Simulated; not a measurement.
# BiSb single point

The input, for the program (plane waves, PAW):

```yaml
crystal:
  lattice:
    - [2.291922, 3.969721, 0.0]
    - [-2.291922, 3.969721, 0.0]
    - [0.0, 0.0, 6.286735]
  atoms:
    - { symbol: Bi, position: [0.0, 0.0, 0.0] }
    - { symbol: Bi, position: [0.0, 0.0, 0.5] }
    - { symbol: Sb, position: [0.33333, 0.33334, 0.25] }
    - { symbol: Sb, position: [0.66666, 0.66667, 0.75] }
  symmetry: { tolerance: 0.0003 }
kpoints:
  mp_grid: { grid: [9, 9, 6], shift: [0, 0, 0] }
  band_path:
    path:
      - [0.0, 0.0, 0.0]
      - [0.5, 0.0, 0.0]
      - [0.66666667, 0.33333333, 0.0]
      - [0.0, 0.0, 0.0]
      - [0.0, 0.0, 0.5]
      - [0.5, 0.0, 0.5]
      - [0.66666667, 0.33333333, 0.5]
      - [0.0, 0.0, 0.5]
    npoints: 7
magnetization:
  spin_polarized: false
scf:
  occupations: { method: gaussian, width: 0.239 }
  lower_state_search: "off"
  max_iter: 200
hamiltonian:
  pseudopotentials: { kind: paw }
  xc: r2scan
basis:
  ecutwfc: 500
  fft_grid_basis: typed
output:
  forces: true
  stress: true
  eigenvalues: true
  bader: true
  populations: true
  elf: true
  write_potential: true
  volumetric_format: npy
  dos:
    e_range: [-12, 8]
    de: 0.05
    projected: { site_lists: { Bi: [Bi], Sb: [Sb] } }
checkpoint:
  read: saved_state
```

The run starts from an earlier solution of this cell. 

Output (shortened):

```
Free energy (F): -37818.6520 eV
Harris-Foulkes:  -37818.6520 eV  (|F-HF|=5.24e-9)
Internal energy: -37818.6123 eV  (E = F + TS)
E sigma→0 (E₀):  -37818.6322 eV
Entropy (-TS):   -0.0397 eV (-9.925 meV/atom)
Fermi energy:    11.8255 eV
--- Per-component energies (eV) ---
  E_band       = -485.1693
  E_kinetic    = 1024.2298
  E_local      = -5980.7354  (includes V_loc(G=0)·N_el)
  E_nonlocal   = 1850.7059
  E_hartree    = 2356.9478
  E_xc         = -541.0004
  E_vxc        = -525.1218  (∫ρ·V_xc dr)
  E_paw        = -30580.6157  (= ΣΔE_a)
  E_vpaw       = -1603.9311  (= ΣTr[D̂ρ^β])
  E_aug_tail   = -0.0005  (compensation charges beyond the density's cutoff)
  E_vtau       = 35.7838  (kinetic-family band-sum trace: ∫τ·v_τ [+ j·A + Jᵃ·Aᵃ] dr)
  E_ewald      = -5950.9068
  E_core_change = 2.7632  (= ΣΔE_core)
  E_smearing   = -0.0397  (= −TS)
--- Stress (GPa, compression-positive) ---
        9.0277       0.0000       0.0000
        0.0000       9.0277       0.0000
        0.0000       0.0000      19.8232
  P = ⅓ Tr σ = 12.6262 GPa (126.262 kbar)
--- Löwdin populations: 4 sites ---
  site symbol       q [e]
     0     Bi     14.7518
     1     Bi     14.7518
     2     Sb     15.1315
     3     Sb     15.1315
  spilling = 0.0039 (of n_electrons = 60.0000)
--- Bader charges: 4 sites ---
  site symbol  charge [e]  shift [e]
     0     Bi      0.3141     0.0000
     1     Bi      0.3141     0.0000
     2     Sb     -0.3141     0.0000
     3     Sb     -0.3141     0.0000
```

Origin: a known structure type with other elements, at an estimated volume, so it need not be a known compound. Caveats: wide smearing.

Run time: the run behind this (4 atoms in its input) took 31 s on one thread (processor not recorded). The program was a development build.
